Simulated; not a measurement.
Polymorphs of TaSe2, each relaxed with the unnamed program at the PBE level (PAW):

A: R-3m
a = 3.4945 Å, b = 3.4945 Å, c = 21.0428 Å, α = 90.00°, β = 90.00°, γ = 120.00°

```tsv
atom	site	symmetry	x	y	z
Se	6c	3m	0.0000	0.0000	0.2546
Ta	3a	-3m	0.0000	0.0000	0.0000
```

B: P6_3/mmc
a = b = 3.4707 Å, c = 14.3721 Å, α = β = 90.00°, γ = 120.00°

```csv
atom,site,symmetry,x,y,z
Ta,2c,-6m2,0.3333,0.6667,0.2500
Se,4f,3m.,0.6667,0.3333,0.1334
```

Order them by energy per atom at 0 K (lowest first) at the level PBE.

B (+0 meV/atom), A (+24 meV/atom)

Standing as an ambient phase not checked: A; B. Began spin-polarised and lost the moments: B. Weakly bound layers, chains or molecules computed without a dispersion correction, so cells and soft constants are ill determined: A; B. All cells were relaxed under the symmetry of their starts (and spin orders); stability against distortions was not tested throughout. Rows with no word on spin ran without spin polarisation. Scalar-relativistic: spin–orbit coupling is off unless named, which matters more the heavier the elements.

Energies hold the estimated change up to a 700 eV cutoff; steps of a few meV lie near the error of the meshes.

Potentials: the later of the program's two PAW sets.
